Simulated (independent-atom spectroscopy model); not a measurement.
# Mn₃Ni₂₀P₆: neutron scattering length density

Material: Mn₃Ni₂₀P₆, density 7.668 g/cm³ (from a DFT-relaxed cell). Calculated from tabulated bound coherent scattering lengths (real part) and cross sections, with absorption scaled as 1/v; nuclear scattering only.

Input settings:

```yaml
task: "neutron"
elements: ["Mn", "Ni", "P"]
counts: [3, 20, 6]
density: 7.668   # g/cm^3
wavelength: 0.5   # A
hydrogen: "none present"
```

Wavelength 0.5 Å.

| Quantity | Value |
| --- | --- |
| Scattering length density | 6.83 × 10⁻⁶ Å⁻² |
| Critical q | 0.0185 Å⁻¹ |
| Absorption coefficient | 0.110 cm⁻¹ |
| Incoherent coefficient | 0.319 cm⁻¹ |
| N × coherent cross section (no crystal structure) | 0.882 cm⁻¹ |
| 1/e length, absorption and incoherent | 23.3 mm |
| X-ray scattering length density at Cu Kα (rₑNΣf₁, Henke) | 56.8 × 10⁻⁶ Å⁻² |
